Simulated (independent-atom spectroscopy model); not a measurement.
## X-ray reflectivity of Al / GaN

Calculated: specular X-ray reflectivity by Parratt recursion with Névot-Croce roughness and Henke factors; no beam divergence or background; θ is the grazing angle of incidence, not 2θ. Photon energy 6930.3 eV; layers from the top.

```csv
layer,density (g/cm³),thickness (nm),roughness of its top (nm)
Al,2.55,3.22,0.63
GaN,6.15,substrate,0.81
```

```
θ (°)  log₁₀ R
  0.1    -0.01
 0.15    -0.01
  0.2    -0.02
 0.25    -0.02
  0.3    -0.03
 0.35    -0.05
  0.4    -0.40
 0.45    -1.13
  0.5    -1.59
 0.55    -1.98
  0.6    -2.36
 0.65    -2.74
  0.7    -3.16
 0.75    -3.64
  0.8    -4.23
 0.85    -4.73
  0.9    -4.51
 0.95    -4.23
    1    -4.06
 1.05    -3.96
  1.1    -3.92
 1.15    -3.90
  1.2    -3.91
 1.25    -3.94
  1.3    -3.98
 1.35    -4.04
  1.4    -4.11
 1.45    -4.18
  1.5    -4.27
 1.55    -4.36
  1.6    -4.46
 1.65    -4.57
  1.7    -4.69
 1.75    -4.82
  1.8    -4.95
 1.85    -5.10
  1.9    -5.25
 1.95    -5.41
    2    -5.58
 2.05    -5.76
```

The reflectivity stays below one half from 0.4° on. Away from its ends the grid shows 1 minimum deeper than 0.02 in log₁₀ R, and log₁₀ R is -5.8 at 2.05°.
